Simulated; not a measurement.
Unnamed-code input:

Unnamed-code input:
```yaml
crystal:
  lattice:
    - [0.0, 2.7038693244, 2.7038693244]
    - [2.7038693244, 0.0, 2.7038693244]
    - [2.7038693244, 2.7038693244, 0.0]
  atoms:
    - { symbol: F, position: [0.5, 0.5, 0.5] }
    - { symbol: Tl, position: [0.0, 0.0, 0.0] }
kpoints:
  mp_grid: { grid: [9, 9, 9] }
  band_path:
    path:
      - [[0.0, 0.0, 0.0], [0.5, 0.0, 0.5], [0.625, 0.25, 0.625]]  # Γ-X-U
      - [[0.375, 0.375, 0.75], [0.0, 0.0, 0.0], [0.5, 0.5, 0.5], [0.5, 0.25, 0.75], [0.5, 0.0, 0.5]]  # K-Γ-L-W-X
      - [VBM, CBM]
    npoints: 18
basis: { xc_grid: 2 }
hamiltonian:
  xc: lda
  pseudopotentials: { kind: paw }
scf:
  n_extra_bands: 8
  convergence: { dr2_threshold: 0.0000000001 }
  occupations: { method: fixed }
checkpoint: { write: static.run }
output:
  forces: true
  stress: true
  eigenvalues: true
  cutoff_correction: 700 eV
  dos:
    e_range: [-15.0, 12.0]
    de: 0.05
    nscf_kmesh: { grid: [13, 13, 13] }
    projected: { site_lists: { cell: [F, Tl] } }
```

Output (shortened):

```
Pseudopotentials: kind: paw
Pseudopotential: F, paw, valence charge 7
Pseudopotential: Tl, paw, valence charge 13
Functional definition: SPW92
Crystal: 2 atoms, lattice volume = 39.535 Å³
Basis set: ecut = 420 eV, 749 PW (Γ), exchange–correlation on 54×54×54 points (8 copies of the dense FFT grid, shifted against one another)
Bands: 18, of which v1, the nominal top of the filled ones, is band 10 counted from 1 (9 counted from 0)
Symmetry: 48 space group operations
Space group: Fm-3m (ITA 225), of the structure as read, at distance tolerance 3.4e-5 Å
k-points: 35 of 729
PAW frozen core: F, regenerated for the run's functional, and the local potential with it
PAW frozen core: Tl, regenerated for the run's functional, and the local potential with it
Initial wavefunctions: pseudopotential atomic-orbital guess
Eigensolver: davidson
Functional: x = slater, c = lda
SCF iter   1: F=—  HF=-11940.742239 eV  |F-HF|=—  |Δ(HF+E_count)|=         —  Δρ=1.69e-2  dr2=8.99e-2  ethr=1.77e-3  ⟨swp⟩=4.0  Hψ=2638  notcnv=0  defer=189
all-band conjugate gradients solve this SCF's bands
preconditioner: auto → none
SCF iter   2: F=—  HF=-11940.730800 eV  |F-HF|=—  |Δ(HF+E_count)|=   1.14e-2  Δρ=1.45e-2  dr2=5.36e-2  ethr=4.49e-4  ⟨swp⟩=2.0  Hψ=1332  notcnv=0  defer=199
SCF iter   3: F=—  HF=-11940.716941 eV  |F-HF|=—  |Δ(HF+E_count)|=   1.39e-2  Δρ=1.26e-3  dr2=4.87e-4  ethr=2.68e-4  ⟨swp⟩=2.0  Hψ=874  notcnv=0  defer=189
SCF iter   4: F=—  HF=-11940.716792 eV  |F-HF|=—  |Δ(HF+E_count)|=   1.49e-4  Δρ=4.90e-4  dr2=3.43e-5  ethr=2.44e-6  ⟨swp⟩=1.5  Hψ=883  notcnv=0  defer=188
SCF iter   5: F=—  HF=-11940.716781 eV  |F-HF|=—  |Δ(HF+E_count)|=   1.15e-5  Δρ=1.64e-5  dr2=8.57e-8  ethr=1.71e-7  ⟨swp⟩=2.0  Hψ=860  notcnv=0  defer=132
SCF iter   6: F=—  HF=-11940.716782 eV  |F-HF|=—  |Δ(HF+E_count)|=   1.36e-6  Δρ=6.27e-6  dr2=8.55e-9  ethr=4.28e-10  ⟨swp⟩=2.1  Hψ=781  notcnv=0  defer=120
SCF iter   7: F=-11940.716782 eV  HF=-11940.716782 eV  |F-HF|=1.82e-12  |Δ(HF+E_count)|=  7.39e-10  Δρ=4.48e-7  dr2=4.54e-11  ethr=1.00e-12  ⟨swp⟩=8.5  Hψ=3531  notcnv=0
SCF 1 converged in 7 iterations: F = -11940.716782 eV  dr2 = 4.54e-11
NSCF: frozen V_eff on 16 k-points
NSCF: frozen V_eff on 16 k-points
NSCF: frozen V_eff on 16 k-points
NSCF: frozen V_eff on 7 k-points
NSCF: frozen V_eff on 5 k-points
NSCF: frozen V_eff on 3 k-points
NSCF: frozen V_eff on 3 k-points
NSCF: frozen V_eff on 3 k-points
NSCF: frozen V_eff on 3 k-points
NSCF: frozen V_eff on 129 k-points
NSCF: frozen V_eff on 84 k-points
SCF converged after 7 iterations
Free energy (F): -11940.716782 eV
Harris-Foulkes:  -11940.716782 eV  (|F-HF|=1.82e-12)
Internal energy: -11940.716782 eV  (E = F + TS)
E sigma→0 (E₀):  -11940.716782 eV
Estimated correction to a cutoff of 700 eV: -0.009388 eV
Fermi energy:    6.241113 eV
--- Per-component energies (eV) ---
  E_band       = -34.889866
  E_kinetic    = 536.662543
  E_local      = -1452.995218  (includes V_loc(G=0)·N_el)
  E_nonlocal   = 397.928585
  E_hartree    = 533.033608
  E_xc         = -307.374433
  E_vxc        = -244.375384  (∫ρ·V_xc dr)
  E_paw        = -10053.161941  (= ΣΔE_a)
  E_vpaw       = -338.179471  (= ΣTr[D̂ρ^β])
  E_aug_tail   = 0.002028  (compensation charges beyond the density's cutoff)
  E_ewald      = -1594.783645
  E_core_change = -0.028309  (= ΣΔE_core)
  E_smearing   =  0.000000  (= −TS)
  E_closure    =  0.000000  (closes the sum)
  Σ components = -11940.716782   (vs F -11940.716782, Δ=0.00e0)
  [band-id]    e_kinetic+e_local+e_nonlocal+2·e_hartree+e_vxc+e_vpaw+e_augmentation_tail = -34.889701   (vs E_band -34.889866, Δ=1.65e-4)
--- Forces (eV/Å), atoms counted from 1 ---
  atom   1  F      0.00000000     0.00000000     0.00000000
  atom   2  Tl     0.00000000     0.00000000     0.00000000
  max |Σ_I F_I| component: 0.0 eV/Å
--- Stress (GPa, compression-positive) ---
        0.009036       0.000000       0.000000
        0.000000       0.009036       0.000000
        0.000000       0.000000       0.009036
  P = ⅓ Tr σ = 0.0090 GPa (0.090 kbar)
  The stress holds the Pulay correction. Without it, at fixed plane waves, as pw.x and ABINIT print it: P = -0.4565 GPa
  The stress includes an estimate of the error left by incomplete SCF convergence (largest component -0.0002 GPa).
--- Band table (eV; the first three rows and the last of 35) ---
  k-point 0: bands = ["-14.8567", "-3.1605", "-3.1605", "-3.1605", "-3.0234", "-3.0234", "1.0223", "3.2809", "3.2809", "3.2809", "16.6994", "16.6994", "16.6994", "18.3503", "19.7351", "19.7351", "19.7351", "21.7575"]
  k-point 1: bands = ["-14.8440", "-3.1658", "-3.1481", "-3.1481", "-3.0374", "-3.0374", "0.9184", "3.3228", "3.3228", "3.5561", "14.9256", "16.1932", "16.1932", "17.9492", "20.1502", "20.1502", "21.1873", "23.1067"]
  k-point 2: bands = ["-14.8115", "-3.1875", "-3.1538", "-3.1538", "-3.0340", "-3.0340", "0.7563", "3.4306", "3.4306", "4.2328", "12.3186", "15.2389", "15.2389", "17.7804", "20.9160", "20.9160", "22.2186", "24.2151"]
  k-point 34: bands = ["-14.7461", "-3.1583", "-3.1130", "-3.0708", "-2.9638", "-2.9047", "1.8283", "2.6034", "2.7442", "5.4678", "10.5280", "11.2455", "12.4113", "19.4636", "20.6875", "23.0429", "24.2248", "26.5162"]
  band table: 18 of 18 bands, residual norms ≤ 1.0e-3 eV
```

Cost: roughly 5 core-seconds on shared cores.

The workflow started from an entry of the Crystallography Open Database (COD); the relaxed space group is not among those it files for this formula. COD files the formula under space group No. 28, 57, 69, 129, 139, so this cell is another polymorph or a model. Its standing as an ambient phase is unchecked. The cell was relaxed with LDA under the symmetry of its start; its stability against distortions is not shown here. Scalar-relativistic: spin–orbit coupling is off unless named, which matters more the heavier the elements.

Potentials: the later of the program's two PAW sets.

The unnamed code is a plane-wave DFT program.
